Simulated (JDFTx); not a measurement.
PtBi(0001) slab cut from bulk PtBi (space group P6_3/mmc, indices of the conventional cell, lattice of the Materials Project entry mp-1066078, not re-optimised): 7 atoms in 7 planes, a 1x1 cell of 16.63 Å² (|a| = 4.382, |b| = 4.382 Å), 8.3 Å between the outermost planes, Bi outermost, slab composition Pt3Bi4, cell height 24.3 Å, 6×6×1 k mesh, Fermi smearing 0.01 Ha, no spin polarisation. Whether this polymorph is the ambient one wasn't checked.

Method: PBE, GBRV ultrasoft potentials, plane waves to 20/100 Ha, in a modified build of JDFTx. Vacuum. The outer atoms relax from bulk positions, keeping the cell's symmetry; the lattice is not PBE's own optimum in this code, and that strain can shift the moves by a few hundredths of an ångström. Input:

```
lattice \
  8.2813467015 -4.1406733413 0.0000000000 \
  0.0000000000 7.1718566140 0.0000000000 \
  0.0000000000 0.0000000000 45.9203448284
coords-type Lattice
ion Bi 0.6666666670 0.3333333330 -0.1708089510 1
ion Bi 0.3333333330 0.6666666670 -0.0569363170 0
ion Bi 0.6666666670 0.3333333330 0.0569363170 0
ion Bi 0.3333333330 0.6666666670 0.1708089510 1
ion Pt 0.0000000000 0.0000000000 -0.1138726340 0
ion Pt 0.0000000000 0.0000000000 0.0000000000 0
ion Pt 0.0000000000 0.0000000000 0.1138726340 0
ion-species pseudo/bi_pbe_v1.upf
ion-species pseudo/pt_pbe_v1.4.upf
elec-cutoff 20 100
elec-ex-corr gga-PBE
coulomb-interaction Slab 001
coulomb-truncation-embed 0 0 0
kpoint-folding 6 6 1
elec-smearing Fermi 0.01
lcao-params 10
elec-n-bands 69
electronic-scf nIterations 100 energyDiffThreshold 1e-07
ionic-minimize nIterations 10 energyDiffThreshold 1e-5 knormThreshold 4e-4
dump-name vac.$VAR
dump End State Ecomponents EigStats BandEigs Forces ElecDensity IonicPositions Fillings Kpoints Dtot
```

Task: How far do the free atoms of the upper face move along the normal, and how much energy is released?

Result: Bi (atom 4) -0.10 Å (positive: outward). The free energy falls by 0.037 eV per cell, 18 mJ/m².
